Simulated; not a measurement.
The relaxed structure here is a generated cell of TaS2: the first start was made by placing the elements on the sites of a structure type, and the end was not matched to a known phase here, so it may be hypothetical. Known forms of TaS2 include space group No. 164.

The end point of a relaxation of TaS2. Calculation: PBEsol (plane waves to 420 eV, PAW, scalar-relativistic).

```cif
data_S8Ta4
_chemical_formula_sum 'Ta4 S8'
_space_group_name_H-M_alt 'P 1'
_space_group_IT_number 1
_cell_length_a 6.73446
_cell_length_b 3.35244
_cell_length_c 8.53327
_cell_angle_alpha 90.000
_cell_angle_beta 90.000
_cell_angle_gamma 90.000
loop_
_space_group_symop_operation_xyz
  'x, y, z'
loop_
_atom_site_label
_atom_site_type_symbol
_atom_site_fract_x
_atom_site_fract_y
_atom_site_fract_z
_atom_site_occupancy
Ta1 Ta 0.24847 0.25000 0.09160 1
Ta2 Ta 0.74847 0.25000 0.40840 1
Ta3 Ta 0.75153 0.75000 0.90840 1
Ta4 Ta 0.25153 0.75000 0.59160 1
S1 S 0.12897 0.25000 0.39632 1
S2 S 0.62897 0.25000 0.10368 1
S3 S 0.87103 0.75000 0.60368 1
S4 S 0.37103 0.75000 0.89632 1
S5 S 0.01680 0.25000 0.85885 1
S6 S 0.51680 0.25000 0.64115 1
S7 S 0.98320 0.75000 0.14115 1
S8 S 0.48320 0.75000 0.35885 1
```

Problem. Determine the symmetry and give the standard cell with its independent sites.

Solution. Space group Pnma (No. 62); a = 6.734 Å, b = 3.352 Å, c = 8.533 Å, α = β = γ = 90.00°

```
atom  site  symmetry       x       y       z
----  ----  --------  ------  ------  ------
Ta      4c       .m.  0.2485  0.2500  0.0916
S       4c       .m.  0.1290  0.2500  0.3963
S       4c       .m.  0.0168  0.2500  0.8588
```

Problem. Give the shortest distances between elements (the closest pairs, up to four, under 3.6 Å).

Solution. S–Ta 2.49 Å; S–S 2.92 Å; Ta–Ta 3.35 Å.

* **Volume per atom**: 16.05 Å³
* **Band gap**: no gap (metallic)
* **Density of states at the Fermi level**: about 0.45 states/eV/atom (0.05 eV Fermi–Dirac broadening, 6×11×5 k-mesh)

The run was done without spin polarisation, so magnetic order was not tested.

The run could not lose the symmetry of its start, so the end can be a saddle point.
